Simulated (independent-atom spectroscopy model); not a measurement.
Angle-resolved photoemission from 29 nm Nb on Si

Simulated: angle-resolved photoelectron peak ratio of a uniform film on a substrate, with effective attenuation lengths from TPP-2M inelastic mean free paths (nominal band gaps) corrected for elastic scattering by the single-scattering albedo, Dirac-Hartree-Slater cross sections, magic-angle geometry in the dipole approximation. Angles are from the surface normal. Film Nb (8.24 g/cm³) on Si (2.33 g/cm³), photon energy 9251.7 eV, peaks Nb 2p3/2 (film) and Si 1s (substrate).

Attenuation lengths: 8.01 nm for the film peak in the film, 8.57 nm for the substrate peak in the film and 12.1 nm in the substrate.

The ratio is R = R∞·[1 − exp(−d/(L_f cos θ))]/exp(−d/(L_s cos θ)), with L_f and L_s the first two lengths and R∞ = 1.912 the ratio of the bulk signals, which holds the third.

```csv
emission angle (°),film/substrate ratio
0,54.9
10,58.0
20,68.7
30,93.8
40,157
45,228
```
